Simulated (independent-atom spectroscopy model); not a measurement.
X-ray reflectivity of ZrO₂ / Al₂O₃ / Ga₂O₃ / SiC

Calculated: specular X-ray reflectivity by Parratt recursion with Névot-Croce roughness and Henke factors; no beam divergence or background; θ is the grazing angle of incidence, not 2θ. Photon energy 8047.8 eV; layers from the top.

```
layer  density (g/cm³)  thickness (nm)  roughness of its top (nm)
 ZrO₂             5.06            25.8                       0.67
Al₂O₃             3.47            13.1                       0.26
Ga₂O₃              5.6            5.34                       0.88
  SiC             3.21       substrate                       0.42
```

```tsv
θ (°)	log₁₀ R
0.07	-0.01
0.09	-0.01
0.11	-0.01
0.13	-0.02
0.15	-0.02
0.17	-0.02
0.19	-0.03
0.21	-0.03
0.23	-0.04
0.25	-0.05
0.27	-0.07
0.29	-0.11
0.31	-0.23
0.33	-0.38
0.35	-1.51
0.37	-0.92
0.39	-0.84
0.41	-1.43
0.43	-1.81
0.45	-1.37
0.47	-1.58
0.49	-2.71
0.51	-1.92
0.53	-1.52
0.55	-1.60
0.57	-2.14
0.59	-4.07
0.61	-2.30
0.63	-2.07
0.65	-2.27
0.67	-2.77
0.69	-2.73
0.71	-2.48
0.73	-2.56
0.75	-3.07
0.77	-3.62
0.79	-2.92
0.81	-2.70
0.83	-2.79
0.85	-3.05
```

The reflectivity stays below one half from 0.33° on. Away from its ends the grid shows 6 minima deeper than 0.02 in log₁₀ R, and log₁₀ R is -3.1 at 0.85°.
